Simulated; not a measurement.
In DFT-LDA with PAW potentials, Ti in the hexagonal phase (P6/mmm; Ti on 1a, Ti on 2d) relaxes to a = 4.451 Å, c = 2.771 Å.

Electronic character: metallic (no gap).

An equation-of-state fit gives a bulk modulus of 127 GPa. The relaxed-ion elastic constants in GPa are C11 = 208, C12 = 101, C13 = 66.6, C33 = 263, C44 = 52.1. The elastic constants imply a Debye temperature near 456 K.

This is a known high-pressure phase of the composition, computed here at zero pressure and temperature. The LDA relaxation kept the symmetry of its start; its stability against distortions is not shown here. No spin polarisation was allowed. As this level gives no gap, shear constants depend on the k-mesh and smearing (Fermi–Dirac, 0.1 eV here). Axis ratios of metals converge slowly with the k-mesh, so a and c are less sure than the volume.

Potentials: the later of the program's two PAW sets.
